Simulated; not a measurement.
Question: GaSb (NiAs type, P6_3/mmc) is relaxed with PBEsol (plane waves, PAW). What lattice parameters of the conventional cell result?

Answer: a = 3.871 Å, c = 7.148 Å.

Question: Is it a metal or does it have a gap at this level?

Answer: No gap at this level.

The start of the workflow was typed in or built on a structure type; neither database checked (COD, Materials Project) lists it. It is not the phase usual at ambient conditions (space group No. 216). Symmetry was held in the PBEsol relaxation; of distortions, only those at the zone centre were tested. Spin–orbit coupling is left out wherever it is not named.

Potentials: the earlier of the program's two PAW sets. The files were generated under PBE; for other functionals the program regenerates the frozen cores, and for LDA and PBEsol the local potential too.
